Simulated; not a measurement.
Data:

AlGa3N4:
```cif
data_AlGa3N4
_chemical_formula_sum 'Al1 Ga3 N4'
_space_group_name_H-M_alt 'P-43m'
_space_group_IT_number 215
_space_group_name_Hall 'P -4 2 3'
_cell_length_a 4.46763
_cell_length_b 4.46763
_cell_length_c 4.46763
_cell_angle_alpha 90.000
_cell_angle_beta 90.000
_cell_angle_gamma 90.000
loop_
_atom_site_label
_atom_site_type_symbol
_atom_site_symmetry_multiplicity
_atom_site_Wyckoff_symbol
_atom_site_fract_x
_atom_site_fract_y
_atom_site_fract_z
_atom_site_occupancy
Al1 Al 1 a 0.00000 0.00000 0.00000 1
Ga1 Ga 3 c 0.00000 0.50000 0.50000 1
N1 N 4 e 0.24497 0.24497 0.24497 1
```

This is the PBEsol-relaxed structure.

All from PBEsol (plane waves, PAW), unless another level is named. Estimate the largest static χ(2) component.

7.0 pm/V.

Next, the static dielectric constant ε0 (ions relaxed, cell fixed)?

9.92.

Predict the electronic dielectric constant ε∞ (DFPT).

5.57.

The workflow started from a Materials Project entry (that database holds measured and hypothetical structures alike); the Crystallography Open Database copy checked does not list it. With Al and Ga taken as one species the cell has the higher symmetry F-43m, so it may be an ordered model of a mixed-site phase. Its standing as an ambient phase is unchecked. The PBEsol relaxation kept the symmetry of its start; of distortions, only those at the zone centre were tested. Scalar-relativistic: spin–orbit coupling is off unless named, which matters more the heavier the elements.

Potentials: the later of the program's two PAW sets.
